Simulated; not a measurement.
A starting guess for ZrSi:

```xyz
2
Lattice="3.2677 0.0000 0.0000 0.0000 3.2677 0.0000 0.0000 0.0000 3.2677" Properties=species:S:1:pos:R:3 pbc="T T T"
Zr     0.0000     0.0000     0.0000
Si     1.6338     1.6338     1.6338
```

Question: What pressure does PBE (plane waves, PAW) find here?

Answer: 5.9 GPa.

Question: Cell and atoms are relaxed under the start's symmetry. What changes?

Answer: The volume grows by 4.6 % and the energy changes by -14 meV/atom; space group Pm-3m. Structure at the end of this first relaxation, on a coarse k-mesh:
```xyz
2
Lattice="3.3170 0.0000 0.0000 0.0000 3.3170 0.0000 0.0000 0.0000 3.3170" Properties=species:S:1:pos:R:3 pbc="T T T"
Zr     0.0000     0.0000     0.0000
Si     1.6585     1.6585     1.6585
```

The cell is a constructed one: a structure type filled with these elements; neither database checked (COD, Materials Project) lists it. COD files the formula under space group No. 62, 63, so this cell is another polymorph or a model. Its standing as an ambient phase is unchecked. The cell was relaxed with PBE under the symmetry of its start; whether a distortion lowers the energy is not shown. The run is not spin-polarised.

Potentials: the later of the program's two PAW sets.
